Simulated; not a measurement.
BaS (rock salt, Fm-3m) at seven volumes, the unnamed program at the PBE level (PAW), scaled uniformly. One row is withheld.

| V (Å³/atom) | P (GPa) | gap on the k-mesh (eV) |
|---|---|---|
| 30.223 | 4.85 | 2.08 |
| 31.220 | 2.96 | 2.14 |
| 32.216 | 1.35 | 2.19 |
| 33.212 | -0.01 | 2.23 |
| 34.209 | -1.16 | 2.27 |
| 35.205 | -2.14 | 2.30 |
| 36.201 | ? | ? |

Q: Fit the shown pressures and predict the withheld one.

A: P = (3/2)B₀(x^(7/2) − x^(5/2))[1 + (3/4)(B′ − 4)(x − 1)] with x = (V₀/V)^(2/3). Least squares on the six rows gives V₀ = 33.206 Å³/atom, B₀ = 41.7 GPa, B′ = 4.48. At V = 36.201, x = 0.9441 and P = -2.97 GPa. The run itself gave -2.97 GPa.

Q: Do the same for the gap.

A: A parabola in y = ln(V/V₀), fitted by least squares to the six gaps shown, gives 2.33 eV at y = 0.0864. The run gave 2.33 eV.

Symmetry was held in the PBE relaxation. Scalar-relativistic: spin–orbit coupling is off unless named, which matters more the heavier the elements.

Potentials: the later of the program's two PAW sets.
